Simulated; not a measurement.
The relaxed structure here is a generated cell of Au: the first start was made by placing the elements on the sites of a structure type, and the end was not matched to a known phase here, so it may be hypothetical. Known forms of Au include space group No. 225.

One stationary structure of Au. Method: PBEsol (plane waves to 420 eV, PAW, scalar-relativistic).

```cif
data_Au2
_chemical_formula_sum 'Au2'
_space_group_name_H-M_alt 'P 1'
_space_group_IT_number 1
_cell_length_a 5.52609
_cell_length_b 5.13666
_cell_length_c 2.84993
_cell_angle_alpha 82.207
_cell_angle_beta 67.065
_cell_angle_gamma 30.728
loop_
_space_group_symop_operation_xyz
  'x, y, z'
loop_
_atom_site_label
_atom_site_type_symbol
_atom_site_fract_x
_atom_site_fract_y
_atom_site_fract_z
_atom_site_occupancy
Au1 Au 0.25000 0.25000 0.25000 1
Au2 Au 0.00000 0.00000 0.00000 1
```

Determine the symmetry and give the standard cell with its independent sites.

Space group Fddd, origin choice 1 (No. 70); a = 2.8177 Å, b = 4.9547 Å, c = 9.8793 Å, α = β = γ = 90.00°

```tsv
atom	site	symmetry	x	y	z
Au	8a	222	0.0000	0.0000	0.0000
```

This is the AFLOW prototype A_oF8_70_a.

Give the shortest distances between elements (the closest pairs, up to four, under 3.6 Å).

Au–Au 2.82 Å.

The volume per atom is 17.24 Å³ and the density comes out as 18.97 g/cm³. The band gap is zero (metallic) and the density of states at the Fermi level is about 0.28 states/eV/atom (0.05 eV Fermi–Dirac broadening, 19×19×19 k-mesh).

No spin polarisation in the result.

The run could not lose the symmetry of its start, so the end can be a saddle point.

All atoms sit on sites fixed by symmetry, so only the cell could relax.
